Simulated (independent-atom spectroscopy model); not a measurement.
## Simulated characterisation of Sn₂S₃

Density 4.461 g/cm³ (from a DFT-relaxed cell); formula mass 334 g/mol; mass fractions Sn 71.2 %, S 28.8 %.

**Core-loss edges.** Calculated core-loss signals from Born partial cross sections, each subshell integrated from its own tabulated edge; fine structure, white lines and giant resonances are missing. Listed are K, p, d and f edges from 35 to 3200 eV; where a pair is split by more than 0.35 of the window only the lower edge is given, and overlap of windows is ignored.

Conditions: 300 keV beam, collection semi-angle 50 mrad, window 200 eV.

```
edge (eV)  assignment  relative intensity  cross section (b)
       84     Sn N2,3                42.4              39200
      162      S L2,3               100.0              61600
      485     Sn M4,5                23.5              21700
      715     Sn M2,3                 3.2               2960
     2472         S K                0.21                127
```

**Photoelectron survey.** Peak areas are calculated for a homogeneous solid (computed cross sections, dipole angular factors, TPP-2M paths, tabulated binding energies of the elements, no chemical shifts). The TPP-2M gap parameter is set to 0, which shortens the paths if the solid is an insulator. Listed are full shells bound by more than 14 eV, with kinetic energy above 150 eV and area above 1 % of the strongest (a doublet is listed only if both partners pass the cuts on binding and kinetic energy, and then whole if its stronger partner passes 1 %); Auger lines and the 2s levels of N, O and F are left out, and shallow levels are bands in real solids.

Conditions: photon energy 1253.6 eV, 60° between source and analyser.

```csv
binding energy (eV),assignment,relative intensity
23.9,Sn 4d5/2,15.2
24.9,Sn 4d3/2,10.5
83.6,Sn 4p,22.0
137.1,Sn 4s,6.3
162.5,S 2p3/2,15.6
163.6,S 2p1/2,8.0
230.9,S 2s,17.4
484.9,Sn 3d5/2,100.0
493.2,Sn 3d3/2,68.3
714.6,Sn 3p3/2,42.1
756.5,Sn 3p1/2,18.9
884.7,Sn 3s,11.5
```

**Electron mean free paths.** Computed with TPP-2M (inelastic) and free-atom Dirac partial waves (elastic, transport); the effective attenuation length for overlayers is L = λ(1 − 0.738 ω) with albedo ω = λ/(λ + λ_tr). The TPP-2M gap parameter is set to 0, which shortens the paths if the solid is an insulator. Both formulas are extrapolated above 2 keV.

TPP-2M valence count per formula unit: 26; free-electron plasmon energy 17.0 eV.

```
energy (eV)  inelastic λ (nm)  elastic (nm)  transport (nm)  albedo  attenuation length (nm)
        200             0.720         0.579            1.61   0.309                    0.556
        283             0.888         0.667            2.11   0.296                    0.694
        300             0.921         0.683            2.21   0.295                    0.721
        700              1.66          1.06            5.10   0.246                     1.36
       1200              2.51          1.43            9.76   0.204                     2.13
       2000              3.75          1.93            19.0   0.165                     3.30
       4370              7.11          3.18            58.1   0.109                     6.54
      10000              14.3          5.60             204   0.065                     13.6
```

**Photon attenuation.** Computed as the mass-weighted sum of elemental attenuation coefficients from the Elam tables.

```tsv
hν (keV)	μ/ρ (cm²/g)	half-value layer (mm)	photo (%)	coherent (%)	incoherent (%)
5	703.3	0.00221	99.5	0.5	0.0
8.048	202.0	0.00769	98.7	1.3	0.0
10	113.0	0.0138	98.1	1.9	0.1
11	87.20	0.0178	97.7	2.2	0.1
14.3	42.85	0.0363	96.4	3.4	0.2
20	17.21	0.0903	93.9	5.5	0.6
59.54	4.889	0.318	93.7	3.8	2.5
136	0.5936	2.62	73.3	7.4	19.3
150	0.4770	3.26	68.8	7.7	23.5
661.7	0.07616	20.4	7.8	2.8	89.3
```
